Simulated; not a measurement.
The relaxed structure here is a generated cell of ZrIr: the first start was made by placing the elements on the sites of a structure type, and the end was not matched to a known phase here, so it may be hypothetical.

One stationary structure of ZrIr. Space group Pbca (No. 61). Calculation: PBEsol (plane waves to 420 eV, PAW, scalar-relativistic).

```xyz
16
Lattice="5.1425 0.0000 0.0000 0.0000 10.3664 0.0000 0.0000 0.0000 5.4315" Properties=species:S:1:pos:R:3 pbc="T T T"
Zr     3.1827     1.5528     2.2785
Zr     4.5311     6.7360     2.2785
Zr     0.6114     1.5528     0.4372
Zr     1.9599     6.7360     0.4372
Zr     3.1827     3.6305     4.9943
Zr     4.5311     8.8137     4.9943
Zr     0.6114     3.6305     3.1530
Zr     1.9599     8.8137     3.1530
Ir     3.2980     4.2088     2.1793
Ir     4.4158     9.3920     2.1793
Ir     0.7267     4.2088     0.5364
Ir     1.8446     9.3920     0.5364
Ir     3.2980     0.9744     4.8951
Ir     4.4158     6.1576     4.8951
Ir     0.7267     0.9744     3.2522
Ir     1.8446     6.1576     3.2522
```

For ZrIr, the volume per atom is 18.10 Å³. The band gap is no gap (metallic). The density of states at the Fermi level is about 0.70 states/eV/atom (0.05 eV Fermi–Dirac broadening, 9×5×9 k-mesh), the shortest distances is Ir–Ir 2.66 Å; Ir–Zr 2.66 Å; Zr–Zr 3.16 Å and the k-mesh is 9×5×9.

Band energies at high-symmetry points (eV from the Fermi level; labels of this space group; no spin-orbit coupling), from −5 eV up to 2.6 eV:

| point | energies |
|---|---|
| Γ | -4.78 -4.47 -4.42 -4.38 -4.28 -4.23 -4.15 -4.11 -4.03 -3.91 -3.83 -3.82 -3.77 -3.65 -3.39 -3.39 -3.37 -2.92 -2.92 -2.89 -2.82 -2.74 -2.66 -2.52 -2.48 -2.44 -2.43 -2.41 -2.33 -2.27 -2.22 -2.03 -1.94 -1.87 -1.74 -1.65 -1.51 -1.51 -1.47 -1.28 -1.05 -0.86 -0.85 -0.59 -0.58 -0.46 -0.35 -0.17 0.23 0.90 0.93 0.97 1.19 1.22 1.41 1.60 1.64 1.80 2.10 2.13 2.29 2.35 2.45 2.46 2.50 |
| X | -4.99 -4.99 -4.82 -4.82 -4.79 -4.79 -4.49 -4.49 -4.48 -4.48 -4.25 -4.25 -3.78 -3.78 -3.56 -3.56 -3.47 -3.47 -3.35 -3.35 -3.29 -3.29 -3.12 -3.12 -3.03 -3.03 -2.68 -2.68 -2.40 -2.40 -2.30 -2.30 -2.12 -2.12 -1.87 -1.87 -1.76 -1.76 -1.41 -1.41 -1.17 -1.17 -1.13 -1.13 0.00 0.00 0.37 0.37 0.42 0.42 1.04 1.04 1.09 1.09 1.66 1.66 1.67 1.67 1.88 1.88 1.91 1.91 2.03 2.03 2.17 2.17 |
| S | -4.91 -4.91 -4.91 -4.91 -4.68 -4.68 -4.68 -4.68 -4.31 -4.31 -4.31 -4.31 -3.86 -3.86 -3.86 -3.86 -3.50 -3.50 -3.50 -3.50 -3.04 -3.04 -3.04 -3.04 -2.86 -2.86 -2.86 -2.86 -2.32 -2.32 -2.32 -2.32 -1.97 -1.97 -1.97 -1.97 -1.68 -1.68 -1.68 -1.68 -1.07 -1.07 -1.07 -1.07 0.25 0.25 0.25 0.25 0.99 0.99 0.99 0.99 1.20 1.20 1.20 1.20 1.89 1.89 1.89 1.89 2.02 2.02 2.02 2.02 2.16 2.16 2.16 2.16 |
| Y | -5.00 -5.00 -4.84 -4.84 -4.44 -4.44 -4.29 -4.29 -4.13 -4.13 -3.98 -3.98 -3.88 -3.88 -3.72 -3.72 -3.38 -3.38 -3.11 -3.11 -2.92 -2.92 -2.72 -2.72 -2.68 -2.68 -2.65 -2.65 -2.49 -2.49 -2.32 -2.32 -2.16 -2.16 -1.92 -1.92 -1.65 -1.65 -1.61 -1.61 -1.17 -1.17 -0.80 -0.80 -0.77 -0.77 -0.42 -0.42 0.08 0.08 0.38 0.38 1.06 1.06 1.29 1.29 1.57 1.57 1.68 1.68 1.87 1.87 2.35 2.35 2.42 2.42 |
| Z | -4.53 -4.53 -4.49 -4.49 -4.28 -4.28 -4.17 -4.17 -4.00 -4.00 -3.80 -3.80 -3.77 -3.77 -3.71 -3.71 -3.40 -3.40 -3.18 -3.18 -3.05 -3.05 -2.95 -2.95 -2.89 -2.89 -2.81 -2.81 -2.48 -2.48 -2.10 -2.10 -1.85 -1.85 -1.73 -1.73 -1.53 -1.53 -1.51 -1.51 -1.42 -1.42 -1.27 -1.27 -0.74 -0.74 -0.06 -0.06 -0.05 -0.05 0.07 0.07 0.44 0.44 0.78 0.78 0.99 0.99 1.77 1.77 1.91 1.91 1.97 1.97 2.58 2.58 2.62 2.62 |
| U | -4.64 -4.64 -4.64 -4.64 -4.39 -4.39 -4.39 -4.39 -4.11 -4.11 -4.11 -4.11 -3.82 -3.82 -3.82 -3.82 -3.18 -3.18 -3.18 -3.18 -3.05 -3.05 -3.05 -3.05 -2.73 -2.73 -2.73 -2.73 -2.49 -2.49 -2.49 -2.49 -2.31 -2.31 -2.31 -2.31 -1.85 -1.85 -1.85 -1.85 -1.21 -1.21 -1.21 -1.21 -0.09 -0.09 -0.09 -0.09 0.45 0.45 0.45 0.45 1.10 1.10 1.10 1.10 1.96 1.96 1.96 1.96 2.21 2.21 2.21 2.21 2.46 2.46 2.46 2.46 |
| R | -4.67 -4.67 -4.67 -4.67 -4.27 -4.27 -4.27 -4.27 -4.18 -4.18 -4.18 -4.18 -4.06 -4.06 -4.06 -4.06 -3.22 -3.22 -3.22 -3.22 -2.94 -2.94 -2.94 -2.94 -2.73 -2.73 -2.73 -2.73 -2.51 -2.51 -2.51 -2.51 -2.32 -2.32 -2.32 -2.32 -1.69 -1.69 -1.69 -1.69 -1.33 -1.33 -1.33 -1.33 -0.07 -0.07 -0.07 -0.07 0.49 0.49 0.49 0.49 1.24 1.24 1.24 1.24 2.04 2.04 2.04 2.04 2.17 2.17 2.17 2.17 2.45 2.45 2.45 2.45 |
| T | -4.37 -4.37 -4.37 -4.37 -4.20 -4.20 -4.20 -4.20 -4.04 -4.04 -4.04 -4.04 -3.77 -3.77 -3.77 -3.77 -3.36 -3.36 -3.36 -3.36 -3.04 -3.04 -3.04 -3.04 -2.87 -2.87 -2.87 -2.87 -2.26 -2.26 -2.26 -2.26 -1.81 -1.81 -1.81 -1.81 -1.49 -1.49 -1.49 -1.49 -1.26 -1.26 -1.26 -1.26 -0.36 -0.36 -0.36 -0.36 0.09 0.09 0.09 0.09 0.61 0.61 0.61 0.61 1.51 1.51 1.51 1.51 1.92 1.92 1.92 1.92 2.48 2.48 2.48 2.48 |

No spin polarisation in the result.

The run could not lose the symmetry of its start: the end is stationary, and may be a saddle point rather than a minimum.

It was reached from a disturbed copy of a Pbcm (No. 57) cell (AFLOW prototype AB_oP8_57_d_d (as in TlF)), against which it lies -0.13 eV/atom.
